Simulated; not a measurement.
Q: MgCO3 in space group R-3c (No. 167; Mg on 6b, C on 6a, O on 18e) is relaxed with plane-wave PAW PBE. What lattice parameters of the conventional cell result?

A: a = 4.687 Å, c = 15.227 Å.

Q: Give the free coordinates with the occupied sites.

A: In one choice of origin and axes:

```csv
atom,site,symmetry,x,y,z
Mg,6b,-3.,0.0000,0.0000,0.0000
C,6a,32,0.0000,0.0000,0.2500
O,18e,.2,0.2761,0.2761,0.7500
```

Q: Is it a metal or does it have a gap at this level?

A: A gap of 5.02 eV, indirect.

The first step of the workflow began from a Materials Project structure, measured or hypothetical; the Crystallography Open Database files this formula in space group No. 167, but the cells were not matched. Its standing as an ambient phase is unchecked. Symmetry was held in the PBE relaxation; whether a distortion lowers the energy is not shown.

Potentials: the later of the program's two PAW sets.
